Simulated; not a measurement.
AgSnF₆:
```
AgSnF6
1.0
   -0.10660    -2.60829    -4.99201
    2.62921    -4.52194     0.00000
   -2.52051    -4.52194     0.00000
Ag Sn F
1 1 6
Cartesian
  0.00000   0.00000   0.00000
  0.00105  -5.82609  -2.49601
 -0.75126  -7.22482  -1.39318
  0.75336  -4.42736  -3.59883
  0.85347  -7.19360  -3.68325
 -0.85137  -4.45858  -1.30876
 -1.62175  -5.82584  -3.66693
  1.62385  -5.82634  -1.32508
```
The run started spin-polarised and ended ferromagnetic.

Relaxed with r²SCAN. Special points in fractions of this cell's reciprocal vectors: Γ (0.000, 0.000, 0.000); X (0.500, 0.000, 0.000); Y (0.000, 0.500, 0.000); Z (0.000, 0.000, 0.500); R (0.500, 0.500, 0.500); T (0.000, 0.500, 0.500); U (0.500, 0.000, 0.500); V (0.500, 0.500, 0.000).

Task: List the band energies nearest the valence-band maximum at these points for r²SCAN (plane waves, PAW).

Result: In eV from the valence-band maximum; four levels at or below it and one or two above (degenerate sets whole), none deeper than 8.9 eV; … stands for higher levels left out; points with the same levels are listed once.

```tsv
k	below	above
Γ ↑	-1.56 -1.49 -0.39 -0.32	3.86 …
X ↑	-1.53 -1.51 -0.68 -0.60	5.47 …
Y ↑	-1.64 -1.41 -0.70 -0.50	5.66 …
Z ↑	-1.52 -1.45 -0.70 -0.49	5.72 …
R ↑	-1.67 -1.44 -0.67 -0.51	5.75 …
T ↑	-1.65 -1.25 -0.58 -0.33	5.85 …
U ↑	-1.54 -1.23 -0.61 -0.38	6.14 …
V ↑	-1.53 -1.28 -0.61 -0.34	6.10 …
Γ ↓	-1.48 -1.26 -1.18 0.00	1.23 3.93 …
X ↓	-1.41 -1.27 -1.21 -0.26	0.96 5.53 …
Y ↓	-1.56 -1.38 -1.20 -0.24	1.04 5.72 …
Z ↓	-1.50 -1.34 -1.18 -0.26	1.04 5.78 …
R ↓	-1.52 -1.34 -1.26 -0.11	0.92 5.80 …
T ↓	-1.52 -1.38 -1.04 -0.22	1.22 5.91 …
U ↓	-1.44 -1.26 -1.05 -0.12	0.94 6.29 …
V ↓	-1.39 -1.27 -1.11 -0.07	0.93 6.25 …
```

Space group P-1. The first step of the workflow began from a Materials Project structure, measured or hypothetical; the Crystallography Open Database files this formula in space group No. 2, but the cells were not matched. Whether it is the stable phase at ambient conditions was not checked. Symmetry was held in the r²SCAN relaxation; its stability against distortions is not shown here. The final state is ferromagnetic, chosen from 3 collinear starts compared on coarse meshes (one antiferromagnetic start lay marginally lower, which counted as a tie, and ties went to the first), not a proven ground state. Other orbital occupations within this spin state were not tried. No Hubbard U is applied. Scalar-relativistic: spin–orbit coupling is off unless named, which matters more the heavier the elements.

Potentials: the later of the program's two PAW sets.
